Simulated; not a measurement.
Total density of states per atom from plane-wave PAW r²SCAN, in 0.25 eV bins, energy from the Fermi level:

```
E (eV) | states/eV/atom
    -7.85 |  0.00
    -7.60 |  0.00
    -7.35 |  0.00
    -7.10 |  0.00
    -6.85 |  0.00
    -6.60 |  0.02
    -6.35 | #### 0.25
    -6.10 | #### 0.29
    -5.85 | ########### 0.77
    -5.60 | ########## 0.68
    -5.35 | ######## 0.55
    -5.10 | ######## 0.57
    -4.85 | ###### 0.42
    -4.60 | ######## 0.55
    -4.35 | ###### 0.43
    -4.10 | ########## 0.72
    -3.85 | ############ 0.86
    -3.60 | ############ 0.85
    -3.35 | ################# 1.22
    -3.10 | ############ 0.87
    -2.85 | ########### 0.74
    -2.60 | ######## 0.56
    -2.35 | ### 0.18
    -2.10 | ## 0.11
    -1.85 | ### 0.21
    -1.60 | #### 0.31
    -1.35 | ###### 0.39
    -1.10 | #### 0.29
    -0.85 | ######### 0.63
    -0.60 | #################### 1.39
    -0.35 | #################### 1.41
    -0.10 | ########### 0.77
     0.15 | ########## 0.71
     0.40 | ######### 0.64
     0.65 | ########## 0.72
     0.90 | ########### 0.80
     1.15 | ################## 1.27
     1.40 | ##################### 1.49
     1.65 | ############## 0.98
     1.90 | ########################## 1.86
     2.15 | ################### 1.32
     2.40 | ################## 1.23
     2.65 | ############################## 2.10
```

Q: Pick the material that matches.
A) TaAsO5, Pnma (Pearson symbol oP28)
B) B2O3, P3_121 (B on 6c, O on 6c, O on 3a)
C) Ti5Te4, I4/m (Ti on 2a, Ti on 8h, Te on 8h)
D) MgTe2, Pa-3 (Mg on 4a, Te on 8c)

A: C, Ti5Te4, I4/m (Ti on 2a, Ti on 8h, Te on 8h). Within 0.5 eV of the Fermi level: Ti 3d 89 %, Te 5p 5 %. Projections are on Löwdin-orthogonalised atomic valence shells; empty p or d shells of many metals are not among them.

The workflow started from a Materials Project entry (that database holds measured and hypothetical structures alike); the Crystallography Open Database files this formula in space group No. 87, but the cells were not matched. Whether it is the stable phase at ambient conditions was not checked. Symmetry was held in the r²SCAN relaxation; its stability against distortions is not shown here. No spin polarisation was allowed. Spin–orbit coupling is left out wherever it is not named.

Potentials: the earlier of the program's two PAW sets.
